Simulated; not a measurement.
**How far is this Be6BP2 from the hull?**

All numbers below come from DFT PBE, scalar-relativistic, plane waves, PAW. Settings: cutoff 420 eV, Γ-centred meshes spaced at most about 0.3 Å⁻¹, and about 0.25 Å⁻¹ or finer for metals (2π included), Gaussian smearing. No spin polarisation.

The zero of energy is the elements' standard structures at the same level; no fitted shifts are applied. The references include black phosphorus.

All energies are static (0 K, no zero-point motion). The reference form of P is held partly by dispersion forces, which this level lacks.

The competitors are the elements and 7 reference phases of this chemical system (from databases or known types: B6P, BP, Be2B, Be3P2, Be4B, BeB2, BeP2), relaxed at the same level; other known phases may be missing.

The candidate was reached from: Ho6CoTe2 type (P-62m).

```cif
data_structure
_symmetry_space_group_name_H-M 'P-62m'
_symmetry_Int_Tables_number 189
_cell_length_a 5.5373
_cell_length_b 5.5373
_cell_length_c 3.2459
_cell_angle_alpha 90.000
_cell_angle_beta 90.000
_cell_angle_gamma 120.000
_cell_volume 86.19
loop_
_atom_site_label
_atom_site_type_symbol
_atom_site_symmetry_multiplicity
_atom_site_Wyckoff_symbol
_atom_site_fract_x
_atom_site_fract_y
_atom_site_fract_z
_atom_site_occupancy
Be1 Be 3 f 0.22933 0.00000 0.00000 1
Be2 Be 3 g 0.64717 0.00000 0.50000 1
B1 B 1 b 0.00000 0.00000 0.50000 1
P1 P 2 c 0.33333 0.66667 0.00000 1
```

Problem. Where does it stand against these competitors?

Solution. Not stable. Its formation energy is 0.021 eV/atom. The lowest competing mixture at this composition is this:

```json
{"phase": "Be", "space group": "-", "source": "element", "share of atoms": "0.3611", "ΔE_f (eV/atom)": "0.000"}
{"phase": "B6P", "space group": "R-3m (No. 166)", "source": "Materials Project", "share of atoms": "0.1296", "ΔE_f (eV/atom)": "-0.297"}
{"phase": "Be3P2", "space group": "Ia-3 (No. 206)", "source": "Materials Project", "share of atoms": "0.5093", "ΔE_f (eV/atom)": "-0.251"}
```

The mixture lies at -0.166 eV/atom, and the candidate lies 187 meV/atom above it. The candidate matches no cell in the subsets of the Crystallography Open Database and the Materials Project at hand. It is metastable at best. Whether it is a true minimum wasn't tested by phonons.
